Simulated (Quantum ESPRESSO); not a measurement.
pw.x input (Quantum ESPRESSO 7.5; PBE, PseudoDojo stringent norm-conserving files, scalar-relativistic):

```
&CONTROL
  calculation = 'scf'
  pseudo_dir = './pseudo'
  outdir = './out'
  tprnfor = .true.
  tstress = .true.
/
&SYSTEM
  ibrav = 0
  nat = 2
  ntyp = 2
  ecutwfc = 88.0
  ecutrho = 352.0
  occupations = 'smearing'
  smearing = 'fd'
  degauss = 0.002
  nbnd = 26
/
&ELECTRONS
  conv_thr = 2e-10
/
ATOMIC_SPECIES
In 114.8180 In.upf
Bi 208.9804 Bi.upf
CELL_PARAMETERS angstrom
  0.000000000000   3.362660272000   3.362660272000
  3.362660272000   0.000000000000   3.362660272000
  3.362660272000   3.362660272000   0.000000000000
ATOMIC_POSITIONS crystal
In   0.000000000000   0.000000000000   0.000000000000
Bi   0.750000000000   0.750000000000   0.750000000000
K_POINTS automatic
8 8 8 0 0 0
```

End of the output:

```
     total energy              =    -863.42774504 Ry
     estimated scf accuracy    <       0.00000124 Ry
     total energy              =    -863.42774533 Ry
     estimated scf accuracy    <       0.00000005 Ry
     total energy              =    -863.42774535 Ry
     estimated scf accuracy    <          2.7E-09 Ry
[...]
     the Fermi energy is     8.7973 ev
!    total energy              =    -863.42774535 Ry
     estimated scf accuracy    <          1.7E-10 Ry
     smearing contrib. (-TS)   =      -0.00008287 Ry
     internal energy E=F+TS    =    -863.42766248 Ry
     The total energy is F=E-TS. E is the sum of the following terms:
     one-electron contribution =    -632.75355885 Ry
     hartree contribution      =     307.86497048 Ry
     xc contribution           =    -127.65067723 Ry
     ewald contribution        =    -410.88839688 Ry
     convergence has been achieved in   8 iterations
     Forces acting on atoms (cartesian axes, Ry/au):
     atom    1 type  1   force =     0.00000000    0.00000000    0.00000000
     atom    2 type  2   force =     0.00000000   -0.00000000    0.00000000
     Total force =     0.000000     Total SCF correction =     0.000000
     Computing stress (Cartesian axis) and pressure
          total   stress  (Ry/bohr**3)                   (kbar)     P=       19.63
   0.00013341  -0.00000000  -0.00000000           19.63       -0.00       -0.00
  -0.00000000   0.00013341  -0.00000000           -0.00       19.63       -0.00
  -0.00000000  -0.00000000   0.00013341           -0.00       -0.00       19.63
```

Spin-orbit coupling is not included.

Geometry relaxed with PBEsol.
